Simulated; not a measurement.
CmSe (CsCl-type structure)

The computed numbers are results of PBE with spin–orbit coupling (two-component spinors) in a plane-wave PAW code at 420 eV, 10×10×10 k-mesh, Gaussian smearing of 0.05 eV; PAW files: the program's generated set soft_2.

```
Cm Se
1.0
     3.60170    0.00000    0.00000
     0.00000    3.60170    0.00000
     0.00000    0.00000    3.60170
Cm Se
1 1
Direct
  0.00000 0.00000 0.00000
  0.50000 0.50000 0.50000
```

This is a trial structure: such lanthanide and actinide compounds mostly take the rock-salt structure.

Cell and atoms are those of this level's equilibrium.

Spin axis [001] (Cartesian).

```json
{
  "Space group": "Pm-3m (No. 221)",
  "Volume": "23.36 Å³/atom",
  "Magnetic state": "ferromagnetic (the only order tried)",
  "Site spin moments": "Cm 5.96 μB",
  "Spin moment of the cell": "7.17 μB",
  "Orbital moment": "On the Cm 5f shell the spin moment is 6.42 μB and the orbital moment 0.37 μB, parallel to it, 6.79 μB net (projected on atomic orbitals, along the moments' axis)",
  "f electrons (orthogonalised atomic orbitals)": "Cm 7.19",
  "Bulk modulus (Birch–Murnaghan)": "71 GPa",
  "Pressure derivative B0′": "4.4"
}
```

(1) What does PBE+SOC give for the band gap?

Answer:

(1) zero (metallic).

Of the 7.19 f electrons on Cm, 3.93 have j = 5/2 and 3.26 have j = 7/2, a share of 55 % in j = 5/2. Without spin–orbit coupling the share would be 6/14 = 43 %, in the jj limit 83 %, so the shell stands 29 % of the way to jj coupling; exchange, which aligns spins across both levels, holds it back.

Without a U the 5f levels of Cm lie too near the Fermi level, so their share of the states there, and what hangs on it, is overstated. Site moments are of spin, integrated over Gaussian weights of 0.5 Å, which gives about a tenth less on f atoms than spheres do. No antiparallel order was tried.

A lower state of the open shells can't be excluded.

Cost: 6 of the runs behind this (inputs of 2 atoms) took 86 s to 2.4 min of wall time each (median 1.7 min), on 4 threads (processor not recorded). The program was a development build.
